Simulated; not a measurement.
KZnF$_{3}$ (cubic perovskite, space group No. 221) at seven volumes, plane-wave PAW HSE06, scaled uniformly. One row is withheld.

```csv
V (Å³/atom),P (GPa)
12.353,?
12.760,5.54
13.168,2.54
13.575,0.01
13.982,-2.13
14.389,-3.93
14.797,-5.46
```

Problem. Fit the shown pressures and predict the withheld one.

Solution. P = (3/2)B₀(x^(7/2) − x^(5/2))[1 + (3/4)(B′ − 4)(x − 1)] with x = (V₀/V)^(2/3). Least squares on the six rows gives V₀ = 13.577 Å³/atom, B₀ = 77.4 GPa, B′ = 4.62. At V = 12.353, x = 1.0650 and P = 9.10 GPa. The run itself gave 9.09 GPa.

Space group Pm-3m (cubic perovskite). Symmetry was held in the HSE06 relaxation.

Potentials: the later of the program's two PAW sets.
